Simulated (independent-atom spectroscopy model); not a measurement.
# Ag₃O: ion backscattering

Material: Ag₃O, density 9.302 g/cm³ (from a cell in the Crystallography Open Database). Calculated for a thin film: kinematic factor at the mean atomic weight, Rutherford cross section in the laboratory frame with L'Ecuyer screening, area = atoms × cross section. Energy loss, isotope splitting and nuclear resonances are left out, resolution is ideal, and atoms about as light as the ion give no peak.

Conditions: 2 MeV ⁴He ions, scattering angle 170°.

```tsv
energy (keV)	assignment	relative intensity	kinematic factor	cross section (b/sr)
725	O	0.86	0.3625	0.0741
1726	Ag	100.0	0.8630	2.87
```
